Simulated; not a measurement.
Sc$_{2}$GeB$_{2}$ (P-6m2), relaxed with PBE (plane waves, PAW): a = b = 3.175 Å, c = 7.917 Å, α = β = 90.00°, γ = 120.00°.

| Quantity | Result |
|---|---|
| ΔH_f (eV/atom) | -0.74 |
| B₀ by P(V) fit (GPa) | 125 |

Q: The same phase is relaxed and computed with PBEsol in the same code. What are the cell and these values now?

A: a = 3.1500 Å, b = 3.1500 Å, c = 7.8163 Å, α = 90.00°, β = 90.00°, γ = 120.00°.

ΔH_f (eV/atom): -0.80
B₀ by P(V) fit (GPa): 134

Typed or built starts, not in the databases checked: Sc2GeB2, P-6m2 (Sc on 2h, Ge on 1a, B on 1b, B on 1f). All cells were relaxed under the symmetry of their starts (and spin orders); stability against distortions was not tested throughout. Named crystals with no word on spin ran without spin polarisation. Spin–orbit coupling is left out wherever it is not named.

Potentials: the earlier of the program's two PAW sets. The files were generated under PBE; for other functionals the program regenerates the frozen cores, and for LDA and PBEsol the local potential too.

The program is a plane-wave DFT code.

Formation energies count from the lowest solids of the elements computed at the same level, not from gases.
